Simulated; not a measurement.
The relaxed structure here is a generated cell of Zr2Ge: the first start was made by placing the elements on the sites of a structure type, and the end was not matched to a known phase here, so it may be hypothetical.

One stationary structure of Zr₂Ge. Space group Cmce (No. 64). All values below come from r2SCAN (plane waves to 500 eV, PAW, scalar-relativistic).

```xyz
12
Lattice="6.2087 -3.2074 0.0000 6.2087 3.2074 0.0000 0.0000 0.0000 6.4722" Properties=species:S:1:pos:R:3 pbc="T T T"
Ge    10.8531     0.0000     0.0000
Ge     4.6444     0.0000     3.2361
Ge     1.5643     0.0000     0.0000
Ge     7.7731     0.0000     3.2361
Zr     6.2087    -2.1454     4.3144
Zr     6.2087     2.1454     2.1578
Zr     6.2087    -1.0620     1.0783
Zr     6.2087     1.0620     5.3939
Zr     3.1044    -1.5092     4.8542
Zr     3.1044     1.5092     1.6181
Zr     9.3131     1.5092     1.6181
Zr     9.3131    -1.5092     4.8542
```

| Quantity | Value |
|---|---|
| Volume per atom | 21.48 Å³ |
| Density | 6.57 g/cm³ |
| Band gap | zero (metallic) |
| Density of states at the Fermi level | about 0.73 states/eV/atom (0.05 eV Fermi–Dirac broadening, 7×7×6 k-mesh) |
| Shortest distances | Ge–Zr 2.70 Å; Zr–Zr 3.03 Å; Ge–Ge 3.13 Å |
| k-mesh | 7×7×6 |

Band energies at high-symmetry points (eV from the Fermi level; labels of this space group; no spin-orbit coupling), from −5 eV up to 2.2 eV:

| point | energies |
|---|---|
| Γ | -4.56 -3.82 -3.52 -2.92 -2.68 -2.59 -2.54 -2.34 -2.02 -1.96 -1.94 -1.63 -1.17 -1.10 -1.00 -1.00 -0.40 -0.21 -0.19 -0.09 0.40 0.55 1.16 1.18 1.36 1.37 1.60 1.83 2.06 |
| Y | -4.48 -4.42 -3.91 -3.31 -3.26 -2.85 -2.53 -2.47 -2.03 -1.85 -1.77 -1.77 -1.64 -1.62 -1.22 -0.97 -0.82 -0.50 -0.46 -0.33 -0.14 -0.01 0.85 1.11 1.11 1.14 1.24 1.68 1.87 2.14 |
| F0 | -4.42 -4.02 -3.79 -3.44 -3.26 -3.09 -2.88 -2.88 -2.41 -1.92 -1.86 -1.66 -1.26 -1.12 -0.89 -0.85 -0.76 -0.57 -0.31 -0.22 -0.11 0.02 0.72 0.76 1.40 1.48 1.76 1.77 1.92 |
| Δ0 | -4.42 -4.02 -3.79 -3.44 -3.26 -3.09 -2.88 -2.88 -2.41 -1.92 -1.86 -1.66 -1.26 -1.12 -0.89 -0.85 -0.76 -0.57 -0.31 -0.22 -0.11 0.02 0.72 0.76 1.40 1.48 1.76 1.77 1.92 |
| Z | -4.39 -4.39 -3.79 -3.79 -3.05 -3.05 -2.89 -2.89 -2.07 -2.07 -1.80 -1.80 -1.31 -1.31 -0.92 -0.92 -0.42 -0.42 -0.19 -0.19 0.21 0.21 0.71 0.71 0.94 0.94 1.91 1.91 2.18 2.18 |
| B0 | -4.44 -4.44 -3.36 -3.36 -3.35 -3.35 -2.68 -2.68 -2.24 -2.24 -1.57 -1.57 -1.27 -1.27 -0.75 -0.75 -0.51 -0.51 -0.14 -0.14 0.47 0.47 0.71 0.71 1.29 1.29 1.45 1.45 1.88 1.88 2.13 2.13 |
| G0 | -4.44 -4.44 -3.36 -3.36 -3.35 -3.35 -2.68 -2.68 -2.24 -2.24 -1.57 -1.57 -1.27 -1.27 -0.75 -0.75 -0.51 -0.51 -0.14 -0.14 0.47 0.47 0.71 0.71 1.29 1.29 1.45 1.45 1.88 1.88 2.13 2.13 |
| T | -3.79 -3.79 -3.75 -3.75 -3.50 -3.50 -2.67 -2.67 -2.66 -2.66 -1.57 -1.57 -1.15 -1.15 -0.88 -0.88 -0.67 -0.67 -0.32 -0.32 0.53 0.53 0.62 0.62 1.14 1.14 1.41 1.41 1.73 1.73 |

No spin polarisation in the result.

The run could not lose the symmetry of its start: the end is stationary, and may be a saddle point rather than a minimum.
